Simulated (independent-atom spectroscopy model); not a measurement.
Simulated: angle-resolved photoelectron peak ratio of a uniform film on a substrate, with effective attenuation lengths from TPP-2M inelastic mean free paths (nominal band gaps) corrected for elastic scattering by the single-scattering albedo, Dirac-Hartree-Slater cross sections, magic-angle geometry in the dipole approximation. Angles are from the surface normal. Film B₄C (2.45 g/cm³) on Al₂O₃ (3.95 g/cm³), photon energy 1486.7 eV, peaks B 1s (film) and O 1s (substrate).

Attenuation lengths: 2.93 nm for the film peak in the film, 2.27 nm for the substrate peak in the film and 2.06 nm in the substrate.

Task: The model is R = R∞·[1 − exp(−d/(L_f cos θ))]/exp(−d/(L_s cos θ)), with L_f and L_s the lengths of the film and substrate peaks in the film, and R∞ = 0.3602 the ratio of the two bulk signals. How thick is the film?

| emission angle (°) | film/substrate ratio |
| --- | --- |
| 0 | 44.9 |
| 10 | 48.5 |
| 20 | 61.7 |
| 30 | 96.2 |
| 40 | 201 |

Result: d = 11 nm. At normal emission 1 − exp(−d/L_f) = 0.977 and exp(−d/L_s) = 0.00783, which gives R ≈ 44.9.
